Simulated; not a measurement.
Hg₃Pt: what changed settings do

All trials start from this input:

```yaml
crystal:
  lattice:
    - [4.344221, 0.0, 0.0]
    - [0.0, 4.344221, 0.0]
    - [0.0, 0.0, 4.344221]
  atoms:
    - { symbol: Hg, position: [0.0, 0.5, 0.5] }
    - { symbol: Hg, position: [0.5, 0.0, 0.5] }
    - { symbol: Hg, position: [0.5, 0.5, 0.0] }
    - { symbol: Pt, position: [0.0, 0.0, 0.0] }
basis:
  ecutwfc: 420
kpoints:
  mp_grid: { grid: [4, 4, 4] }
hamiltonian:
  xc: pbe
scf:
  occupations: { method: gaussian, width: 0.1 }
output:
  forces: true
  stress: true
  eigenvalues: true
```

Command:

```bash
dft run input.yaml --threads 1 --pin off --max-ram 1331MiB --backend cpu --events-out ev --progress --plain --runs-dir out
```

The run converges in 6 SCF iterations on 10 irreducible k-points: pressure -0.83 GPa, no gap.

Settings here are deliberately varied, not converged. Each trial's input is given as a difference from the reference's; energies are extrapolated to zero smearing where there is one, and pressure is positive in compression. Charged cells sit in a uniform background, and their pressures hang on that convention.

Problem. Trial 1:

```diff
 basis:
+  precision: f64
```

How does this run end?

Solution. The run converges in 6 SCF iterations on 10 irreducible k-points: the reference's energy to 0.01 meV per atom, pressure -0.83 GPa, no gap.

Problem. Trial 2:

```diff
 kpoints:
-  mp_grid: { grid: [4, 4, 4] }
+  mp_grid: { kspacing: 0.57 }
 scf:
-  occupations: { method: gaussian, width: 0.1 }
+  occupations: { method: methfessel_paxton, width: 0.0088 }
+  eigensolver: { real_solve: false }
+  convergence: { dr2_threshold: "1e-2 eV" }
+  max_iter: 65
+accuracy: high
```

What happens?

Solution. The run converges in 2 SCF iterations on 4 irreducible k-points: energy 34.8 meV per atom below the reference, pressure -0.92 GPa, no gap. It warns that the SCF threshold is loose for the forces; that the SCF threshold is loose for the stress.

Problem. Trial 3:

```diff
+total_charge: -0.1
 kpoints:
-  mp_grid: { grid: [4, 4, 4] }
+  mp_grid: { kspacing: 0.49 }
+magnetization:
+  spin_polarized: true
```

What does the program give?

Solution. The run converges in 11 SCF iterations on 4 irreducible k-points: pressure -1.20 GPa (with the neutralising background of the charged cell), no gap, cell moment 0.00 μB. It warns that no starting moments were given.

Problem. Trial 4 (volume scaled):

```diff
 crystal:
   lattice:
-    - [4.344221, 0.0, 0.0]
-    - [0.0, 4.344221, 0.0]
-    - [0.0, 0.0, 4.344221]
+    - [4.3003369795, 0.0, 0.0]
+    - [0.0, 4.3003369795, 0.0]
+    - [0.0, 0.0, 4.3003369795]
 basis:
-  ecutwfc: 420
+  ecutwfc: 220
 kpoints:
-  mp_grid: { grid: [4, 4, 4] }
+  mp_grid: { grid: [2, 2, 3], shift: [0.31, 0.24, 0.76] }
 hamiltonian:
+  dispersion: d3bj
 scf:
+  lower_state_search: "off"
+  mixing: { algorithm: anderson, ndim: 2, preconditioner: none }
+  initial_density: { chi_scale: 0, normalization: atom }
+  max_iter: 30
+  convergence: { dr2_threshold: "1e-9 eV" }
+accuracy: low
```

What happens?

Solution. The run converges in 17 SCF iterations on 12 irreducible k-points: pressure 6.34 GPa (unreliable at so low a cutoff), no gap. It warns that the cutoff lies under the recommended one, 420 eV for these potentials; that the SCF threshold is loose for the stress; that the mesh lowers the symmetry.

Problem. Trial 5:

```diff
 kpoints:
-  mp_grid: { grid: [4, 4, 4] }
+  mp_grid: { grid: [1, 1, 1] }
```

What does the program give?

Solution. The run converges in 8 SCF iterations on 1 irreducible k-point: energy 2.66 eV per atom above the reference, pressure 16.36 GPa, no gap.

Problem. Trial 6:

```diff
+total_charge: -1
 kpoints:
-  mp_grid: { grid: [4, 4, 4] }
+  mp_grid: { kspacing: 1.2 }
 scf:
+  n_extra_bands: 20
+  mixing: { algorithm: anderson, beta: 0.32, preconditioner: none }
+  initial_density: { chi_scale: 0, normalization: atom }
+  max_iter: 8
+  convergence: { dr2_threshold: "1e-17 eV" }
```

What does the program give?

Solution. The run stops unconverged after 8 SCF iterations:

```text
Error: did not converge after 8 iterations: dr2 = 6.50e-4 (threshold 1.00e-17), under the density mixer `anderson`; raise `scf.max_iter`, which need not help a stalled SCF, or adjust the mixing (`scf.mixing`) or, under a smearing, its width (`scf.occupations.width`, in either direction: another width is another result) …
```

Next try, with these keys changed back:

```diff
 scf:
-  max_iter: 8
-  convergence: { dr2_threshold: "1e-17 eV" }
+  max_iter: 98
```

The run converges in 12 SCF iterations on 4 irreducible k-points: pressure -1.06 GPa (with the neutralising background of the charged cell), no gap.

Cost: 8 timed runs behind this (inputs of 4 atoms; 1 unconverged or failed) lasted 2.8 to 6.4 s of wall time each (median 4.2 s), on one thread (processor not recorded). Of these: PBE+D3(BJ) single point, 4.1 s; PBE single point (5 runs), 2.8 to 6.4 s each. This isn't a like-for-like benchmark. The program was a development build.
